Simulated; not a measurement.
From a trial cell to the properties of antiAuCu3-structured Th3Re

Level of theory: DFT, LDA, scalar-relativistic, no spin polarisation; plane waves to 420 eV with PAW datasets, Γ-centred 8×8×8 mesh, 0.05 eV Gaussian smearing. The datasets are the program's generated set soft_2.

This is a trial structure made by placing the elements on a prototype's sites, so it needn't be the stable form.

The start:

```xyz
4
Lattice="4.9512 0.0000 0.0000 0.0000 4.9512 0.0000 0.0000 0.0000 4.9512" Properties=species:S:1:pos:R:3 pbc="T T T"
Th    0.0000    2.4756    2.4756
Th    2.4756    2.4756    0.0000
Th    2.4756    0.0000    2.4756
Re    0.0000    0.0000    0.0000
```

The first steps of the search for zero pressure:

| run | level | k-mesh | kind | V (Å³/atom) | P (GPa) | gap on the mesh (eV) |
| --- | --- | --- | --- | --- | --- | --- |
| 1 | LDA | 8×8×8 | fixed cell | 30.34 | -13.2 | metal |
| 2 | LDA | 8×8×8 | fixed cell | 28.83 | -10.7 | metal |

Q: At which volume does LDA reach zero pressure?

A: About 25.0 Å³/atom, about 18 % under the start.

The steps that followed:

| run | level | k-mesh | kind | V (Å³/atom) | P (GPa) | E − E(final) (meV/atom) | gap on the mesh (eV) |
| --- | --- | --- | --- | --- | --- | --- | --- |
| 3 | LDA | 8×8×8 | fixed cell | 27.39 | -7.6 | 62.0 | metal |
| 4 | LDA | 8×8×8 | fixed cell | 26.02 | -3.7 | 12.6 | metal |
| 5 | LDA | 8×8×8 | fixed cell | 24.99 | -0.1 | 0.0 | metal |

The final structure (symmetry read at 0.01 Å). Symmetry: Pm-3m, No. 221, cubic system. The conventional cell has a = 4.641 Å, b = 4.641 Å, c = 4.641 Å, α = 90.00°, β = 90.00°, γ = 90.00°. Th (site symmetry 4/mmm) is surrounded by 8 Th at 3.28 Å and 4 Re at 3.28 Å. Re (site symmetry m-3m) has 12 Th at 3.28 Å as nearest neighbours. (Shells end 15 % past the nearest neighbour.)

At the final geometry the gap, band path included, is zero (metallic). The equation of state gives B0 = 97 GPa. Against the elements' standard states, run alike and uncorrected, the formation energy is 0.45 eV/atom, so this structure is unstable against them at this level. The runs in the table took roughly 1.4 core-minutes.

**Reading the result.**

With 51 valence electrons in the calculation's cell and no magnetic order, the bands, two electrons each, can't all be full or empty: band theory demands a metal. (Only strong correlation, outside this picture, could make a Mott insulator of it.)

No spin–orbit coupling, a notable omission for heavy elements. A displaced or strained copy of the relaxed cell lay 6.5 meV/atom lower, so the structure isn't a true minimum at this level.
